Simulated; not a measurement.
# BaBr2 and its competing phases

Method: DFT PBE+D3(BJ), scalar-relativistic, plane waves, PAW. Settings: cutoff 420 eV, Γ-centred meshes spaced at most about 0.3 Å⁻¹ (2π included), Gaussian smearing. No spin polarisation.

Formation energies are uncorrected and refer to the elements' standard structures at the same level. The references include crystalline Br.

All energies are static (0 K, no zero-point motion).

The competitors are the elements and 1 reference phase of this chemical system (from databases or known types: BaBr2), relaxed at the same level; other known phases may be missing.

The candidate was reached from: sheets of the NdI2 type stacked, one a cell.

```cif
data_structure
_symmetry_space_group_name_H-M 'P 1'
_symmetry_Int_Tables_number 1
_cell_length_a 4.0258
_cell_length_b 4.0258
_cell_length_c 7.4011
_cell_angle_alpha 90.000
_cell_angle_beta 90.000
_cell_angle_gamma 90.000
_cell_volume 119.95
loop_
_atom_site_label
_atom_site_type_symbol
_atom_site_fract_x
_atom_site_fract_y
_atom_site_fract_z
_atom_site_occupancy
Ba1 Ba 0.00000 0.00000 0.00000 1
Br1 Br 0.50000 0.50000 0.23901 1
Br2 Br 0.50000 0.50000 0.76099 1
```

Question: Where does it stand against these competitors?

Answer: Not the lowest form: another structure of the same formula lies lower. Its formation energy is -2.062 eV/atom. The lowest competing phase at this composition is this:

| phase | space group | source | share of atoms | ΔE_f (eV/atom) |
| --- | --- | --- | --- | --- |
| BaBr2 | Pnma (No. 62) | Materials Project | 1.0000 | -2.302 |

The candidate lies 0.24 eV/atom above this phase. The candidate matches no cell in the subsets of the Crystallography Open Database and the Materials Project at hand. The margin is far too high for a likely synthesis.
